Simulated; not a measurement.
### Question
Name crystals whose computed values (LDA (plane waves, PAW)) fall in these windows: electron conductivity mass (mₑ) 0.11 to 0.15; ε∞ 4.8 to 6.5; ε0 33 to 42 (both dielectric constants averaged over the three axes).

### Answer


| crystal | electron conductivity mass (mₑ) | ε∞ | ε0 |
|---|---|---|---|
| In2O3, La2O3 or Ni2Al3 type | 0.14 | 5.71 | 36.2 |
Others may fit too. The averages hide a strong anisotropy: ε0 is 32.6 in the plane and 43.4 along c.

Typed or built starts, not in the databases checked: In2O3, La2O3 or Ni2Al3 type. Not the usual ambient phase: In2O3, La2O3 or Ni2Al3 type. The cell was relaxed under the symmetry of its start. Spin–orbit coupling is left out wherever it is not named.

Potentials: the earlier of the program's two PAW sets. The files were generated under PBE; for other functionals the program regenerates the frozen cores, and for LDA and PBEsol the local potential too.
